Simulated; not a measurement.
With plane-wave PAW LDA, MoAs2 in the monoclinic phase (C2/m; Mo on 4i, As on 4i, As on 4i) relaxes to a = 8.983 Å, b = 3.260 Å, c = 7.632 Å, β = 119.1°. Against the elements it lies at -0.32 eV/atom, with no fitted shifts.

Electronic character: metallic (no gap).

The bulk modulus is 161 GPa.

The first step of the workflow began from a Materials Project structure, measured or hypothetical; the Crystallography Open Database copy checked does not list it. COD files the formula under space group No. 5. Whether it is the stable phase at ambient conditions was not checked. The cell was relaxed with LDA under the symmetry of its start; whether a distortion lowers the energy is not shown. The run is not spin-polarised. The references are the lowest solids computed at this level, not always the standard phases. Spin–orbit coupling is left out wherever it is not named.

Potentials: the later of the program's two PAW sets.
